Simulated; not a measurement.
With plane-wave PAW PBEsol, Mg in the A15 (β-W type) structure (Pm-3n) relaxes to a = 5.690 Å.

Electronic character: metallic (no gap).

The bulk modulus is 35.2 GPa. The relaxed-ion elastic constants in GPa are C11 = 77.7, C12 = 14.1, C44 = 5.4. The elastic constants imply a Debye temperature near 309 K. The highest mode at Γ lies at 328 cm⁻¹.

The start of the workflow was typed in or built on a structure type; neither database checked (COD, Materials Project) lists it. It is not the phase usual at ambient conditions (space group No. 194). The PBEsol relaxation kept the symmetry of its start; its stability against distortions is not shown here. As this level gives no gap, shear constants depend on the k-mesh and smearing (Fermi–Dirac, 0.1 eV here). As this level gives no gap, phonon frequencies hold no LO–TO term and depend on the k-mesh and smearing (Fermi–Dirac, 0.1 eV here).

Potentials: the earlier of the program's two PAW sets. The files were generated under PBE; for other functionals the program regenerates the frozen cores, and for LDA and PBEsol the local potential too.
